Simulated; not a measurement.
A generated cell, not matched to a known phase here, of BiO2: P4₂/mnm (No. 136), tP6, rutile type; a = 5.1067 Å, b = 5.1067 Å, c = 3.5258 Å, α = 90.00°, β = 90.00°, γ = 90.00°; Bi 2a (0.000, 0.000, 0.000); O 4f (0.307, 0.307, 0.000). Calculation: PBEsol (plane waves to 420 eV, PAW, scalar-relativistic). Element references, the lowest calculated here: Bi (R-3m), O (C2/m, ferromagnetic, forced by one molecule a cell; α-O2 is antiferromagnetic); gases are represented by their molecular solids.

Total energies (eV/atom, σ → 0; comparable only within this code, potentials and settings):

```json
[
 {"phase": "BiO2 (P4₂/mnm)", "E (eV/atom)": "-4454.685"},
 {"phase": "Bi (R-3m)", "E (eV/atom)": "-12244.466"},
 {"phase": "O (C2/m)", "E (eV/atom)": "-558.299"}
]
```

**Question.** What is the formation energy of this P4₂/mnm form of BiO2 from the elements?

**Answer.** E_f = -4454.685 − [1 × (-12244.466) + 2 × (-558.299)] / 3 = -1.00 eV/atom (-3.0 eV per formula unit).

A lower structure of this composition may exist.

Static energies, no anion corrections, no zero-point energy. Values are rounded to 0.01 eV/atom. Not shown to be the ambient phase of their composition (a lower form may be missing, and a cell relaxed within its start's symmetry can be a saddle point): BiO2 (P4₂/mnm). Spin-orbit coupling is missing from these energies, which matters for elements this heavy. The compounds carry no spin polarisation.
